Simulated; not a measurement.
Al$_{2}$ZnSe$_{4}$ in space group I-4 (No. 82; Al on 2d, Al on 2b, Zn on 2a, Se on 8g) under volume change, PBEsol in a plane-wave PAW code, shape and atoms relaxed at each volume.

| V (Å³/atom) | E − E(relaxed) (meV/atom) | P (GPa) | gap on the k-mesh (eV) |
|---|---|---|---|
| 21.416 | 30.6 | 5.08 | 2.30 |
| 22.122 | ? | ? | ? |
| 22.828 | ? | ? | ? |
| 23.534 | 0.0 | 0.00 | 2.20 |
| 24.240 | 2.7 | -1.18 | 2.12 |
| 24.946 | 10.1 | -2.17 | 2.03 |
| 25.652 | 21.6 | -3.02 | 1.94 |

Task: Complete the blanks.

Result: 
- 22.122, E − E(relaxed) (meV/atom): 12.7
- 22.122, P (GPa): 3.07
- 22.122, gap on the k-mesh (eV): 2.37
- 22.828, E − E(relaxed) (meV/atom): 3.0
- 22.828, P (GPa): 1.40
- 22.828, gap on the k-mesh (eV): 2.29

Task: What does a third-order Birch–Murnaghan fit give for V₀, B₀ and B′?

Result: V₀ = 23.53 Å³/atom, B₀ = 42.9 GPa, B′ = 4.8.

The workflow started from a Materials Project entry (that database holds measured and hypothetical structures alike); the Crystallography Open Database files this formula in space group No. 82, but the cells were not matched. Whether it is the stable phase at ambient conditions was not checked. The PBEsol relaxation kept the symmetry of its start; its stability against distortions is not shown here. Spin–orbit coupling is left out wherever it is not named.

Potentials: the later of the program's two PAW sets.
